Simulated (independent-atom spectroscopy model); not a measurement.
# KGdV₄O₁₂: microprobe k-ratios

Material: KGdV₄O₁₂, density 3.822 g/cm³ (from a DFT-relaxed cell). Simulated microprobe data: single-scattering Monte Carlo (8000 tracks, Dirac elastic cross sections, Joy-Luo stopping), k-ratios against notional pure-element standards, absorption on the way out, no fluorescence or Coster-Kronig feeding. H to Be give no line. Absorption of lines under 1 keV comes from tables that are poor there, so their k-ratios are uncertain by tens of per cent; lines near an edge of the matrix are ill-defined too.

Beam 25 keV at normal incidence, take-off angle 40°.

| line | mass share (%) | k-ratio | k / mass fraction | escaping fraction | mean depth (nm) |
| --- | --- | --- | --- | --- | --- |
| K Kα | 6.6 | 0.0580 | 0.88 | 0.77 | 1100 |
| Gd Lα | 26.6 | 0.213 | 0.80 | 0.87 | 950 |
| V Kα | 34.4 | 0.310 | 0.90 | 0.90 | 1000 |
| O Kα | 32.4 | 0.0605 | 0.19 | 0.07 | 1200 |

Run: 0.94 s of CPU time on 1 thread of Intel(R) Xeon(R) Processor @ 2.60GHz (shared host), peak memory 0.87 GiB. The time includes the standards where they had not yet been cached.
